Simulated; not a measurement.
CsLi2Cl3 (Immm) from a database of computed structures, relaxed with r2SCAN, was run in a plane-wave code under altered settings. All numbers are computed, without spin polarisation but where a row says otherwise.

```yaml
crystal:
  lattice:
    - [-2.29984, 2.58254, 6.14081]
    - [2.29984, -2.58254, 6.14081]
    - [2.29984, 2.58254, -6.14081]
  atoms:
    - { symbol: Cs, position: [0.50000, 0.50000, 0.00000] }
    - { symbol: Li, position: [0.80713, 0.80713, 0.00000] }
    - { symbol: Li, position: [0.19287, 0.19287, 0.00000] }
    - { symbol: Cl, position: [0.26702, 0.76702, 0.50000] }
    - { symbol: Cl, position: [0.73298, 0.23298, 0.50000] }
    - { symbol: Cl, position: [0.00000, 0.00000, 0.00000] }
```

The base run's other keys:
```yaml
kpoints:
  mp_grid: { grid: [6, 6, 6] }
hamiltonian:
  xc: pbesol
scf:
  occupations: { method: fixed }
  n_extra_bands: 5
```

It takes 6 iterations with 2843 plane waves at 420 eV and 46 k points, and leaves a mean stress of -0.75 GPa. The gap over this mesh is 5.221 eV. It ran on 4 threads of Arm Neoverse N1 (shared host).

Outcomes, with energy and stress as changes against the base:

| setting | outcome | ΔF (meV/atom) | Δ mean stress (GPa) | gap on the mesh (eV) | iterations | wall time |
| --- | --- | --- | --- | --- | --- | --- |
| basis.xc_grid: 3 | converged | 0.0 | 0.00 | 5.221 | 6 | 5.3 s |
| scf.n_extra_bands: 24 | converged | 0.0 | 0.00 | 5.221 | 6 | 6.8 s |
| basis.ecutwfc: 200 | converged, warned | +298 | +0.26 | 5.213 | 6 | 1.6 s |
| scf.eigensolver.kind: dense | refused | – | – | – | – | 0.31 s |
| scf.occupations: cold 0.2 | converged | 0.0 | 0.00 | 5.221 | 6 | 4.9 s |
| scf.occupations: methfessel_paxton 0.2 | converged | 0.0 | 0.00 | 5.221 | 6 | 4.9 s |
| scf.mixing.ndim: 1 | converged | 0.0 | 0.00 | 5.221 | 17 | 7.8 s |
| basis.ecutwfc: 350 | converged, warned | +0.7 | 0.00 | 5.221 | 6 | 3.8 s |
| hamiltonian.dispersion: d3bj | converged | -183 | -1.22 | 5.221 | 6 | 4.9 s |
| basis.ecutwfc: 750 | converged | -0.2 | 0.00 | 5.221 | 6 | 10 s |
| scf.occupations: cold 0.05 | converged | 0.0 | 0.00 | 5.221 | 6 | 4.9 s |
| scf.convergence.dr2_threshold: 1.0 | converged, warned | 0.0 | 0.0 | 5.221 | 6 | 5.2 s |
| scf.max_iter: 2 | not converged | – | – | – | 2 | 3.8 s |

A dash marks a value that wasn't obtained or can't be compared. Stress is positive in compression. The base took 5 s.

- basis.ecutwfc: 200. 911 plane waves in place of 2843. The free energy moves by +298 meV an atom, the mean stress by +0.26 GPa and the gap on the mesh by -0.008 eV (to 5.213). The basis is too small: these are errors of the cutoff. Warned: cutoff below recommended.
- scf.eigensolver.kind: dense. The program doesn't start. Error: memory limit exceeded: the `scf loop` phase needs 8.88 GiB against the run's memory maximum of 4.50 GiB; largest carriers: dense eigenproblem matrices 5.58 GiB, dense eigenproblem work in flight 2.52 GiB, unmodelled-tail allowance 0.36 GiB, projector tables 0.23 GiB, projector lines and product scratch 0.07 GiB […]
- basis.ecutwfc: 350. 2179 plane waves in place of 2843. Energy, stress and gap stay within 1 meV an atom, 0.1 GPa and 0.005 eV of the base. Even this lower cutoff holds these numbers. Warned: cutoff below recommended.
- hamiltonian.dispersion: d3bj. The free energy moves by -183 meV an atom, the mean stress by -1.22 GPa and the gap on the mesh by 0.000 eV (to 5.221). A pairwise correction adds to energy, forces and stress and leaves the bands alone.
- scf.convergence.dr2_threshold: 1.0. It converges in 6 iterations, as the base does. Even so loose a threshold leaves the results unchanged here, which can't be counted on. Warned: force scf threshold loose, stress scf threshold loose.
- scf.max_iter: 2. No converged result was reached. It stopped after 2 iterations; the base needs 6. Nothing that it printed is a property of the solid. Error: did not converge after 2 iterations: dr2 = 2.95e-3 (threshold 1.00e-7), under the density mixer `msr1`, which `scf.mixing.algorithm: auto` chose by the deck's other keys (type `scf.mixing.algorithm: msr1` to keep it) […]

Within 1 meV an atom, 0.1 GPa and 0.005 eV of the base stay: basis.xc_grid: 3; scf.n_extra_bands: 24; scf.occupations: cold 0.2; scf.occupations: methfessel_paxton 0.2; scf.mixing.ndim: 1; basis.ecutwfc: 350; basis.ecutwfc: 750; scf.occupations: cold 0.05; scf.convergence.dr2_threshold: 1.0.

The runs are scalar-relativistic, without spin-orbit coupling.
